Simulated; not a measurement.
CeP:
```cif
data_CeP
_chemical_formula_sum 'Ce1 P1'
_space_group_name_H-M_alt 'P 1'
_space_group_IT_number 1
_cell_length_a 4.19112
_cell_length_b 4.19112
_cell_length_c 4.19112
_cell_angle_alpha 60.000
_cell_angle_beta 60.000
_cell_angle_gamma 60.000
loop_
_space_group_symop_operation_xyz
  'x, y, z'
loop_
_atom_site_label
_atom_site_type_symbol
_atom_site_fract_x
_atom_site_fract_y
_atom_site_fract_z
_atom_site_occupancy
Ce1 Ce 0.00000 0.00000 0.00000 1
P1 P 0.50000 0.50000 0.50000 1
```
The run started spin-polarised and ended ferromagnetic (one Ce atom per cell).

Relaxed with r²SCAN.

Q: Which orbitals make up the states near the Fermi level in plane-wave PAW r²SCAN?

A: Within 0.5 eV of the Fermi level: Ce 4f 77 %, Ce 5d 19 %. Projections are on Löwdin-orthogonalised atomic valence shells; empty p or d shells of many metals are not among them.

Q: Tabulate the density of states.

A: States/eV per cell of 2 atoms, in 0.25 eV bins, energy from the Fermi level.

| E (eV) | total | Ce 4f | P 3p | Ce 5d |
|---|---|---|---|---|
| -7.85 | 0.00 | 0.00 | 0.00 | 0.00 |
| -7.60 | 0.00 | 0.00 | 0.00 | 0.00 |
| -7.35 | 0.00 | 0.00 | 0.00 | 0.00 |
| -7.10 | 0.00 | 0.00 | 0.00 | 0.00 |
| -6.85 | 0.00 | 0.00 | 0.00 | 0.00 |
| -6.60 | 0.00 | 0.00 | 0.00 | 0.00 |
| -6.35 | 0.00 | 0.00 | 0.00 | 0.00 |
| -6.10 | 0.00 | 0.00 | 0.00 | 0.00 |
| -5.85 | 0.00 | 0.00 | 0.00 | 0.00 |
| -5.60 | 0.00 | 0.00 | 0.00 | 0.00 |
| -5.35 | 0.00 | 0.00 | 0.00 | 0.00 |
| -5.10 | 0.00 | 0.00 | 0.00 | 0.00 |
| -4.85 | 0.00 | 0.00 | 0.00 | 0.00 |
| -4.60 | 0.00 | 0.00 | 0.00 | 0.00 |
| -4.35 | 0.00 | 0.00 | 0.00 | 0.00 |
| -4.10 | 0.02 | 0.00 | 0.01 | 0.00 |
| -3.85 | 0.29 | 0.00 | 0.15 | 0.08 |
| -3.60 | 0.70 | 0.01 | 0.38 | 0.19 |
| -3.35 | 1.45 | 0.02 | 0.82 | 0.38 |
| -3.10 | 1.73 | 0.03 | 1.01 | 0.42 |
| -2.85 | 1.48 | 0.03 | 0.90 | 0.34 |
| -2.60 | 1.61 | 0.03 | 0.98 | 0.47 |
| -2.35 | 3.62 | 0.07 | 2.22 | 1.22 |
| -2.10 | 4.15 | 0.11 | 2.69 | 1.17 |
| -1.85 | 4.35 | 0.16 | 2.85 | 1.13 |
| -1.60 | 2.30 | 0.19 | 1.45 | 0.59 |
| -1.35 | 1.64 | 0.22 | 1.07 | 0.31 |
| -1.10 | 0.61 | 0.10 | 0.42 | 0.07 |
| -0.85 | 0.05 | 0.01 | 0.04 | 0.00 |
| -0.60 | 0.07 | 0.01 | 0.01 | 0.05 |
| -0.35 | 0.68 | 0.46 | 0.03 | 0.19 |
| -0.10 | 3.54 | 3.25 | 0.05 | 0.21 |
| 0.15 | 0.62 | 0.30 | 0.04 | 0.27 |
| 0.40 | 0.93 | 0.41 | 0.05 | 0.44 |
| 0.65 | 3.20 | 2.36 | 0.04 | 0.73 |
| 0.90 | 8.11 | 7.32 | 0.06 | 0.64 |
| 1.15 | 4.23 | 3.15 | 0.10 | 0.88 |
| 1.40 | 10.82 | 9.86 | 0.02 | 0.77 |
| 1.65 | 15.53 | 15.04 | 0.06 | 0.35 |
| 1.90 | 4.97 | 4.50 | 0.13 | 0.32 |

Space group Fm-3m (rock salt). The first step of the workflow began from a Materials Project structure, measured or hypothetical; the Crystallography Open Database files this formula in space group No. 225, but the cells were not matched. Whether it is the stable phase at ambient conditions was not checked. Symmetry was held in the r²SCAN relaxation; whether a distortion lowers the energy is not shown. The final state is ferromagnetic, chosen from 3 collinear starts compared on coarse meshes (ties went to the first, and starts can fall back to one state), not a proven ground state. Caveat: open 4f shells can settle in a state that is not the lowest. Other orbital occupations within this spin state were not tried. No Hubbard U is applied. Spin–orbit coupling is left out wherever it is not named.

Potentials: the later of the program's two PAW sets.
